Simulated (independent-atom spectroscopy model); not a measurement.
Microprobe k-ratios of RbAsF₆

Material: RbAsF₆, density 3.844 g/cm³ (from a DFT-relaxed cell). k-ratios are calculated against notional pure-element standards by Monte Carlo with 8000 tracks; absorption is included, secondary fluorescence is not, and H to Be give no line. Absorption of lines under 1 keV comes from tables that are poor there, so their k-ratios are uncertain by tens of per cent; lines near an edge of the matrix are ill-defined too.

Beam 10 keV at normal incidence, take-off angle 40°.

```
 line  mass share (%)  k-ratio  k / mass fraction  escaping fraction  mean depth (nm)
Rb Lα            31.2    0.236               0.76               0.77              230
As Lα            27.3    0.218               0.80               0.75              240
 F Kα            41.5    0.322               0.78               0.59              250
```

Run: 0.39 s of CPU time on 1 thread of Intel(R) Xeon(R) Processor @ 2.60GHz (shared host), peak memory 0.87 GiB. The time includes the standards where they had not yet been cached.
